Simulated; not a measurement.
Co2N in space group Pnnm (No. 58; Co on 4g, N on 2a), PBEsol in a plane-wave PAW code, all energies at zero smearing, with the estimated change up to a 700 eV cutoff added, with one set of potentials and settings (totals compare only within such a set). Cell of 6 atoms (4 Co, 2 N): -21129.312 eV.

```tsv
element	reference phase	E (eV/atom)
Co	P6_3/mmc, 2 atoms in the cell, spin-polarised	-5092.9959
N	P2_13, 8 atoms in the cell	-378.4882
```

Formation energy per atom, worked out: (-21129.312 − 4×(-5092.9959) − 2×(-378.4882))/6 = -0.059 eV/atom (-6 kJ per mol of atoms), at 0 K, without zero-point energy or fitted corrections.

The workflow started from an entry of the Crystallography Open Database (COD). Whether it is the stable phase at ambient conditions was not checked. Symmetry was held in the PBEsol relaxation; whether a distortion lowers the energy is not shown. The workflow began spin-polarised and lost its moments. The references are the lowest solids computed at this level, not always the standard phases (solids in place of the gases).

Potentials: the later of the program's two PAW sets.
